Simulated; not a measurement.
Values for one crystal, relaxed and computed with an electronic-structure code at the HSE06 level (PAW); other levels are named.

| Quantity | Value |
|---|---|
| Volume per atom | 8.18 Å³ |
| Band gap | 6.14 eV (indirect) |
| Valence-band maximum | at Γ |
| Smallest direct gap on the standard path | 7.35 eV |
| Pressure derivative B′ | 3.9 |
| Bulk modulus (Birch–Murnaghan fit) | 280 GPa |
| Conduction-band minimum | at X (3 equivalent valleys) |

Question: Which of these materials gives this?
A. PbS, rock salt
B. GaN, NiAs type
C. KI, rock salt
D. AlN, rock salt

Answer: D, AlN, rock salt

Space group Fm-3m (rock salt). This is a known high-pressure phase of the composition, computed here at zero pressure and temperature. Symmetry was held in the HSE06 relaxation; whether a distortion lowers the energy is not shown. The volume moved by -34 % from the start of the relaxation. The hybrid was solved on a coarse mesh, the path and, where they were found, the r²SCAN edge points; its band edges are the extreme levels among these.

Potentials: the later of the program's two PAW sets.
